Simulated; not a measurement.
Ge as a free-standing sheet: computed properties

Ge:
```
CELL_PARAMETERS angstrom
      2.76476     0.00000     0.00000
     -1.38238     2.39435     0.00000
      0.00000     0.00000    26.00000
ATOMIC_POSITIONS crystal
  Ge 0.00000 0.00000 0.50000
```
The layer is periodic in x and y and isolated along z.

Method: plane-wave PAW PBE. Lattice and atoms are relaxed at this level; other levels are named.

### Structure

* **In-plane lattice**: a = 2.765 Å
* **Distance between the outermost nuclei**: 0.00 Å

### Electronic structure

Electronic character: metallic
Work function: 4.56 eV
Gap with spin–orbit coupling: none

Space group P6/mmm (flat triangular-type). The layer was typed in or built on a layer type; whether it exists free-standing was not checked. It is flat by the symmetry kept. Symmetry was held in the PBE relaxation; its stability against distortions is not shown here. Scalar-relativistic: spin–orbit coupling is off unless named, which matters more the heavier the elements.

Potentials: the later of the program's two PAW sets.
